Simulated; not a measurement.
ZnSe:
```
ZnSe
1.0
    0.00000     2.78367     2.78367
    2.78367     0.00000     2.78367
    2.78367     2.78367     0.00000
Zn Se
1 1
Direct
  0.00000   0.00000   0.00000
  0.25000   0.25000   0.25000
```

Tensor components refer to the Cartesian frame of this cell.

### Question
Give the high-frequency dielectric tensor and the Born effective charge tensors of the independent atoms from DFPT, LDA in a plane-wave PAW code.

### Answer

ε∞:
```
7.51  0.00  0.00
0.00  7.51  0.00
0.00  0.00  7.51
```
Z* of atom 1 (Zn), rows: field, columns: displacement, in e:
```
1.97  0.00  0.00
0.00  1.97  0.00
0.00  0.00  1.97
```
Z* of atom 2 (Se), rows: field, columns: displacement, in e:
```
-1.97   0.00   0.00
 0.00  -1.97   0.00
 0.00   0.00  -1.97
```

Space group F-43m (zinc blende). Symmetry was held in the LDA relaxation; phonons on a q-mesh show no instability. Scalar-relativistic: spin–orbit coupling is off unless named, which matters more the heavier the elements.

Potentials: the earlier of the program's two PAW sets. The files were generated under PBE; for other functionals the program regenerates the frozen cores, and for LDA and PBEsol the local potential too.
